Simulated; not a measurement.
Relaxed ZrSe2 (CdI2 type):

```
CELL_PARAMETERS angstrom
      3.73508     0.00000     0.00000
     -1.86754     3.23468     0.00000
      0.00000     0.00000     6.03154
ATOMIC_POSITIONS crystal
  Zr 0.00000 0.00000 0.00000
  Se 0.33333 0.66667 0.26507
  Se 0.66667 0.33333 0.73493
```

In this cell atom 3 (Se, nearest neighbour Zr at 2.684 Å; its periodic images, 3.7 Å or more away, move with it) is moved by s along Cartesian [110], unit vector (0.707, 0.707, 0.000); all other atoms and the cell stay fixed.

Calculation: PBE-D3(BJ) (plane waves to 420 eV, PAW, scalar-relativistic). k mesh 12×12×6 (Γ-centred), Fermi-Dirac smearing 0.05 eV. The energy includes the smearing's −TS. With partly filled bands, energies and forces of such displacements shift with the k mesh and the smearing. At this level the bands of ZrSe2 touch or barely overlap; measurements give the solid a gap. ZrSe2 is run without spin polarisation. ZrSe2 was relaxed with its symmetry unable to fall. The zero of ΔE is the undisplaced structure. The last digit holds for this mesh only.

```
s (Å)   ΔE (meV/cell)
------  -------------
-0.540          760.6
-0.432          450.3
-0.324          234.2
-0.216           96.5
-0.108           22.5
0.000             0.0
0.108            20.0
0.216            76.1
0.324           164.0
0.432           280.2
0.540        withheld
```

Question: Fit a polynomial form (powers 2, 3, 4) to the given rows and predict ΔE at s = 0.540.

Answer: Least squares on the 10 given rows: ΔE = (1813)·s² + (-1052)·s³ + (777.4)·s⁴, in meV/cell with s in Å; root-mean-square residual 0.39 meV/cell. At 0.540 the fit gives 429.1 meV/cell; the calculation gives 421.3 meV/cell, so the extrapolation is off by 7.8 (+1.9 %). The quadratic term alone would give 528.7 meV/cell.

(A displaced cell: forces are minus the slopes of the energy, force constants its curvatures, and phonons follow from these.)
